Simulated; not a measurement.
LiCl (rock salt, Fm-3m) under volume change, plane-wave PAW r²SCAN, scaled uniformly.

```json
[
 {"V (Å³/atom)": "15.198", "E − E(relaxed) (meV/atom)": "17.4", "P (GPa)": "4.04", "gap on the k-mesh (eV)": "7.69"},
 {"V (Å³/atom)": "15.699", "E − E(relaxed) (meV/atom)": "7.3", "P (GPa)": "2.47", "gap on the k-mesh (eV)": "7.65"},
 {"V (Å³/atom)": "16.200", "E − E(relaxed) (meV/atom)": "1.7", "P (GPa)": "1.14", "gap on the k-mesh (eV)": "7.49"},
 {"V (Å³/atom)": "16.701", "E − E(relaxed) (meV/atom)": "0.0", "P (GPa)": "0.00", "gap on the k-mesh (eV)": "7.29"},
 {"V (Å³/atom)": "17.202", "E − E(relaxed) (meV/atom)": "1.5", "P (GPa)": "-0.96", "gap on the k-mesh (eV)": "7.11"},
 {"V (Å³/atom)": "17.703", "E − E(relaxed) (meV/atom)": "5.9", "P (GPa)": "-1.78", "gap on the k-mesh (eV)": "6.94"},
 {"V (Å³/atom)": "18.205", "E − E(relaxed) (meV/atom)": "12.5", "P (GPa)": "-2.48", "gap on the k-mesh (eV)": "6.78"}
]
```

Q: What does a third-order Birch–Murnaghan fit give for V₀, B₀ and B′?

A: V₀ = 16.70 Å³/atom, B₀ = 34.8 GPa, B′ = 4.4.

Q: What slope dE_g/d ln V does a straight-line fit over all seven volumes give, and does it hold near equilibrium?

A: dE_g/d ln V ≈ -5.4 eV (for the gap sampled on this mesh). Near equilibrium the slope is steeper, since the gap flattens off at the smallest volumes and this pulls the fit down.

The r²SCAN relaxation kept the symmetry of its start.

Potentials: the later of the program's two PAW sets.
